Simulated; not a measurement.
Simulated powder pattern, Cu Kα, λ = 1.54184 Å (kinematic, ideal powder, no thermal factors, no anomalous dispersion; the 30 strongest lines at most, above 1 %, up to 2θ = 90°):

```
2θ (°)  I/Imax (%)
------  ----------
27.17          100
45.12           72
53.47           43
65.71           11
72.49           16
83.28           23
89.62           13
```

The pattern belongs to a structure relaxed with the unnamed program at the PBEsol level (PAW).

Problem. Which of these materials gives this?
(A) P, black phosphorus
(B) Si, diamond
(C) Lu, hcp (Mg type)
(D) Pd, diamond

Solution. D, Pd, diamond

Problem. Give the lattice parameters.

Solution. a = 5.684 Å.

Space group Fd-3m (diamond). The start of the workflow was typed in or built on a structure type; neither database checked (COD, Materials Project) lists it. It is not the phase usual at ambient conditions (space group No. 225). The cell was relaxed with PBEsol under the symmetry of its start. At this level the phase is mechanically unstable. The run is not spin-polarised.

Potentials: the earlier of the program's two PAW sets. The files were generated under PBE; for other functionals the program regenerates the frozen cores, and for LDA and PBEsol the local potential too.
